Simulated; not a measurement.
PdCl2 (space group Pnnm)

```
CELL_PARAMETERS angstrom
      3.81158     0.00000     0.00000
      0.00000     3.36099     0.00000
     -0.00415     0.00000    11.30923
ATOMIC_POSITIONS crystal
  Pd 0.00000 0.50000 0.00000
  Pd 0.50000 0.00000 0.50000
  Cl 0.37178 0.50000 0.36898
  Cl 0.62822 0.50000 0.63102
  Cl 0.12814 0.00000 0.86900
  Cl 0.87186 0.00000 0.13100
```

Equation-of-state scan: isotropic scaling of the cell above, V₀ being its volume. The atoms relax within the cell's symmetry.

Calculation: PBEsol (plane waves to 420 eV, PAW, scalar-relativistic). k mesh 9×10×3 (Γ-centred), Fermi-Dirac smearing 0.05 eV. Energies are smeared free energies. Compression counts positive. With the shape held, the modulus is that of even scaling; a crystal free to change shape is softer. PdCl2 is run without spin polarisation and with no Hubbard U. PdCl2 was relaxed with its symmetry unable to fall. The relaxation of PdCl2 began in P2/m and ended in this group. ΔE is measured from the relaxed starting cell.

```
V (Å³/atom)  ΔE (meV/atom)
-----------  -------------
21.732                14.7
22.215                 9.1
22.698                 4.9
23.181            withheld
23.664                 0.5
24.146                 0.0
24.629                 0.5
25.112                 1.8
25.595                 4.1
26.078                 7.0
26.561                10.7
```

Question: Fit a third-order Birch-Murnaghan form (E₀, V₀, B₀, B₀′ free) to the given rows and predict ΔE at V = 23.181.

Answer: Least squares on the 10 given rows: ΔE = E₀ + (9V₀B₀/16)·y²·[2 + (B₀′ − 4)y], y = (V₀/V)^(2/3) − 1, with V₀ = 24.147 Å³/atom, B₀ = 16.53 GPa (160.2 GPa = 1 eV/Å³; the term in eV is multiplied by 1000), B₀′ = 3.76, E₀ = -0.02 meV/atom; root-mean-square residual 0.03 meV/atom. At 23.181 the fit gives 2.1 meV/atom; the calculation gives 2.1 meV/atom, the same to the digits shown. For the pressure the fit gives 0.73 GPa against the computed 0.69 GPa.

(A scan under strain: stresses follow from slopes of the energy per volume, elastic moduli from its curvatures.)
